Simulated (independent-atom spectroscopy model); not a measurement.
Calculated thin-foil intensities (RBEB ionisation, xraylib yields and rates) for an ideal detector. Only a fixed set of main lines is modelled (Kα, Kβ; from Sc Lℓ, Lη, Lα, Lβ1-4,6,15, Lγ1-3; from Gd Mα and Mβ, which are rough), and Siegbahn partners within 80 eV are merged at their weighted mean. Lines under 0.5 % are left out. Conditions: 120 keV beam, spectrum up to 40 keV.

Question: Every element of the compound shows at least one peak. Which elements are present, and in what ratio?

| energy (keV) | relative intensity |
| --- | --- |
| 0.678 | 8.0 |
| 0.693 | 2.1 |
| 0.776 | 90.7 |
| 0.791 | 25.9 |
| 0.866 | 5.0 |
| 1.239 | 33.0 |
| 1.272 | 12.8 |
| 1.740 | 92.4 |
| 1.836 | 2.6 |
| 5.546 | 2.0 |
| 6.269 | 47.8 |
| 6.284 | 0.57 |
| 6.925 | 100.0 |
| 6.940 | 4.1 |
| 6.977 | 21.0 |
| 7.097 | 5.7 |
| 7.367 | 8.1 |
| 7.649 | 13.5 |
| 8.105 | 3.7 |
| 8.413 | 2.4 |

In this model the signal per atom, relative to the largest, is 1.00 for the peak at 6.925, 0.956 for the peak at 6.269, 0.924 for the peak at 1.740.

Answer: TbCo₂Si₂. Assignments: 0.678 Co Lℓ, 0.693 Co Lη, 0.776 Co Lα1,2, 0.791 Co Lβ1, 0.866 Co Lβ3,4, 1.239 Tb Mα1,2, 1.272 Tb Mβ, 1.740 Si Kα1,2, 1.836 Si Kβ1,3, 5.546 Tb Lℓ, 6.269 Tb Lα1,2, 6.284 Tb Lη, 6.925 Co Kα1,2, 6.940 Tb Lβ4, 6.977 Tb Lβ1, 7.097 Tb Lβ3, 7.367 Tb Lβ2,15, 7.649 Co Kβ1,3, 8.105 Tb Lγ1, 8.413 Tb Lγ2,3. Intensity over signal per atom gives Co 100.0/1.00 ≈ 100, Tb 47.8/0.956 ≈ 50, Si 92.4/0.924 ≈ 100, in the ratio 2 : 1 : 2.
